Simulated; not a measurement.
A relaxed cell of Sb2Pd is given with its symmetry left out. The cell was found from a structure generator's guess, not taken from experiment.

Theory: DFT PBE, scalar-relativistic, plane waves, PAW. Cutoff 420 eV, Γ-centred mesh, Gaussian smearing, no spin polarisation.

```
Sb Pd
1.0
     0.00000    3.31772    3.31772
     3.31772    0.00000    3.31772
     3.31772    3.31772    0.00000
Sb Pd
2 1
Direct
  0.25000 0.25000 0.25000
  0.75000 0.75000 0.75000
  0.00000 0.00000 0.00000
```

The zero of energy is the elements' standard structures at the same level; no fitted shifts are applied.

(1) Find its symmetry and describe it.

(2) What is its formation energy per atom?

(3) Is it a metal?

## Answers

(1) Fm-3m (No. 225), the anti-fluorite type. Conventional cell: a = 6.635 Å. Around Sb lie 4 Pd at 2.87 Å and 6 Sb at 3.32 Å; Pd has 8 Sb at 2.87 Å.

(2) −0.28 eV/atom. It lies below the elements, which doesn't yet make it stable against other compounds or structures.

(3) Yes, bands cross the Fermi level on the 12×12×12 mesh.

The last run used a 12×12×12 mesh for its 3-atom cell and Gaussian smearing of 0.10 eV. Spin–orbit coupling, which can matter for Sb, is left out. A structure relaxed within its symmetry needn't be a true minimum.

Wall time of the runs with 3 atoms in the input, where recorded: PBE single point (2 runs), 1.2 to 4.1 s each; PBE cell relaxation (2 runs), 6.5 to 33 s each. They ran on one thread of Arm Neoverse V2. This isn't a like-for-like benchmark. The hosts were shared, and the program was a development build.
